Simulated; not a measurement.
**How far is this VH4 from the hull?**

All numbers below come from an electronic-structure code, DFT PBE, scalar-relativistic, plane waves, PAW. All cells share a 420 eV cutoff and Γ-centred k meshes spaced at most about 0.3 Å⁻¹ (about 0.25 or finer for metals, 2π included). Spin is collinear in cells that carry moments; the others ran without spin or lost their moments.

The zero of energy is the elements' standard structures at the same level (H₂ as a molecule); no fitted shifts are applied.

All energies are static (0 K, no zero-point motion). With hydrogen, zero-point motion can shift formation energies by some tens of meV/atom. Another magnetic order may lie lower.

The competitors are the elements and 3 reference phases of this chemical system (from databases or known types: V2H, VH, VH2), relaxed at the same level; other known phases may be missing.

The candidate was reached from: a relaxed cell, shaken at random and relaxed again.

```cif
data_structure
_symmetry_space_group_name_H-M 'Imma'
_symmetry_Int_Tables_number 74
_cell_length_a 3.3602
_cell_length_b 3.6774
_cell_length_c 9.5578
_cell_angle_alpha 90.000
_cell_angle_beta 90.000
_cell_angle_gamma 90.000
_cell_volume 118.10
loop_
_atom_site_label
_atom_site_type_symbol
_atom_site_symmetry_multiplicity
_atom_site_Wyckoff_symbol
_atom_site_fract_x
_atom_site_fract_y
_atom_site_fract_z
_atom_site_occupancy
V1 V 4 e 0.50000 0.25000 0.87037 1
H1 H 4 e 0.50000 0.75000 0.93677 1
H2 H 8 g 0.75000 0.51665 0.75000 1
H3 H 4 e 0.50000 0.25000 0.56727 1
```

Problem. Is it stable, and against what?

Solution. Not stable. Its formation energy is 0.146 eV/atom. The lowest competing mixture at this composition is this:

```csv
phase,space group,source,share of atoms,ΔE_f (eV/atom)
H₂ gas,-,element,0.4000,0.000
VH2,Fm-3m (No. 225),Materials Project,0.6000,-0.210
```

The mixture lies at -0.126 eV/atom, and the candidate lies 0.27 eV/atom above it. The candidate matches no cell in the subsets of the Crystallography Open Database and the Materials Project at hand. Such a cell could exist only far from equilibrium. It carries parallel moments up to 0.7 μB.
